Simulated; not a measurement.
Task: Monolayer W₂Cl₂N (M2XT2 MXene (fcc sites)-type, P-3m1 in the vacuum cell, 5 atoms) is relaxed with plane-wave PAW r²SCAN+D4. What in-plane lattice and thickness result?

Result: a = 2.920 Å; 6.60 Å between the outermost nuclei.

Electronic character: metallic. Work function: 3.98 eV. Gap with spin–orbit coupling: none. Bader charges: Cl -0.57, W +1.36, N -1.57 e.

The layer was typed in or built on a layer type; whether it exists free-standing was not checked. The r²SCAN+D4 relaxation kept the symmetry of its start; its stability against distortions is not shown here. The workflow began spin-polarised and lost its moments. Scalar-relativistic: spin–orbit coupling is off unless named, which matters more the heavier the elements.

Potentials: the later of the program's two PAW sets.
